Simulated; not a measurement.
## Sr$_{3}$Ca: what symmetry allows forces and stress to be

```
Sr Ca
1.0
     6.44671    0.00000    0.00000
     0.00000    6.44671    0.00000
     0.00000    0.00000    5.90772
Sr Ca
3 1
Direct
  0.00000 0.50000 0.51940
  0.50000 0.00000 0.51940
  0.50000 0.50000 0.95820
  0.00000 0.00000 0.00300
```

These are results of DFT PBEsol, scalar-relativistic, plane waves, PAW, not measurements.

Cutoff 420 eV; k points 6×6×6 on the computed 4-atom cell (Γ-centred); Gaussian smearing, width 0.10 eV; no spin polarisation.

This distorted cell has space group P4mm, with 8 operations.

**Question.** Without a calculation: in which directions can each atom feel a force?

**Answer.** A force must be left unchanged by every operation that keeps its atom in place, so it lies in the space that those operations leave fixed. Atoms that the group maps onto each other feel forces of one size.
```csv
atom,site symmetry,operations at the site,equivalent to atom,allowed force (Cartesian)
Sr1,2mm.,4,1,"along (0.00, 0.00, 1.00)"
Sr2,2mm.,4,1,"along (0.00, 0.00, 1.00)"
Sr3,4mm,8,3,"along (0.00, 0.00, 1.00)"
Ca4,4mm,8,4,"along (0.00, 0.00, 1.00)"
```

That leaves 3 independent force components of 12, tied by 1 condition that the forces sum to zero, so 2 remain. A relaxation in this cell that keeps the symmetry moves the atoms in these directions alone.

**Question.** And the stress tensor?

**Answer.** It must be invariant under the point group, which leaves 2 independent components: yz, xz, xy vanish; xx = yy.

**Question.** Do the computed values obey this?

**Answer.** Yes. Forces (eV/Å):
```
Sr1  0.000  0.000 -0.258
Sr2  0.000  0.000 -0.258
Sr3  0.000  0.000  0.511
Ca4  0.000  0.000  0.005
```

Stress (GPa, compression positive, xx yy zz yz xz xy): -2.02 -2.02 -1.78 0.00 0.00 0.00. The program imposes the same operations on density, forces and stress, so this confirms the analysis and is no independent test of the calculation.

Time and hardware: the PBEsol single point behind this (4 atoms in its input) took 28 s on one thread (processor not recorded). The program was a development build.
